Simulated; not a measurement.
**PaIn (CsCl-type structure)**

Computed with an electronic-structure code (plane waves, PAW, 420 eV cutoff): PBEsol, scalar-relativistic, collinear spin, Γ-centred 8×8×8 mesh, 0.05 eV Gaussian smearing; PAW files: the program's generated set soft_2.

```xyz
2
Lattice="3.6884 0.0000 0.0000 0.0000 3.6884 0.0000 0.0000 0.0000 3.6884" Properties=species:S:1:pos:R:3 pbc="T T T"
Pa    0.0000    0.0000    0.0000
In    1.8442    1.8442    1.8442
```

The start was a prototype's sites filled with these elements, not a measured cell.

Magnetic state: ferromagnetic, site spin moments Pa 0.17 μB.

The cell has space group Pm-3m (read at 0.01 Å). In it the stress is 0.03, 0.03, 0.03, 0.00, 0.00, 0.00 GPa and the largest force component 0.000 eV/Å. Each change below starts from this cell, without further relaxation. Stress is in GPa, positive in compression, in the order xx, yy, zz, yz, xz, xy; energies are counted from the cell above and are free energies with the smearing's entropy, which match forces and stress in a metal.

Task: What happens when atom 2 (In) is moved by 0.02 Å along z?

Result: The energy changes by 1.0 meV per cell, and the force on it along the shift is -0.099 eV/Å (−F/u = 4.95 eV/Å²). Stress: 0.05, 0.05, 0.04, 0.00, 0.00, 0.00.
| atom | Fx (eV/Å) | Fy | Fz |
| --- | --- | --- | --- |
| Pa1 | 0.000 | 0.000 | 0.099 |
| In2 | 0.000 | 0.000 | -0.099 |

1 further change ended in another electronic state and is left out.

 Scalar-relativistic only: spin–orbit splittings of the heavy atoms' levels are missing. The program flagged that the electronic state may be a saddle point and not a minimum. Site moments are of spin, integrated over atomic spheres.

Of two timed runs behind this (PBEsol single point; inputs of 2 atoms), the shorter needed 22 s of wall time and the longer 26 s, on 4 threads (processor not recorded). The program was a development build.
